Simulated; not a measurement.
Q: SrAg$_{5}$ in space group P6/mmm (No. 191; Sr on 1a, Ag on 2c, Ag on 3g) is relaxed with the unnamed program at the r²SCAN level (PAW). What lattice parameters of the conventional cell result?

A: a = 5.711 Å, c = 4.595 Å.

The first step of the workflow began from a Materials Project structure, measured or hypothetical; the Crystallography Open Database files this formula in space group No. 191, but the cells were not matched. Whether it is the stable phase at ambient conditions was not checked. The cell was relaxed with r²SCAN under the symmetry of its start; whether a distortion lowers the energy is not shown. The run is not spin-polarised. Axis ratios of metals converge slowly with the k-mesh, so a and c are less sure than the volume.

Potentials: the later of the program's two PAW sets.
